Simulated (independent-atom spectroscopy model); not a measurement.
Ion backscattering of HoCl₃

Material: HoCl₃, density 3.067 g/cm³ (from a DFT-relaxed cell). Simulated ion backscattering from a thin film (Rutherford cross sections with L'Ecuyer screening, mean atomic weights, no energy loss or resonances); ideal resolution, and atoms about as light as the ion give no peak.

Conditions: 2.3 MeV ⁴He ions, scattering angle 150°.

```
energy (keV)  assignment  relative intensity  kinematic factor  cross section (b/sr)
        1506          Cl                19.1            0.6549                 0.317
        2101          Ho               100.0            0.9134                  4.99
```
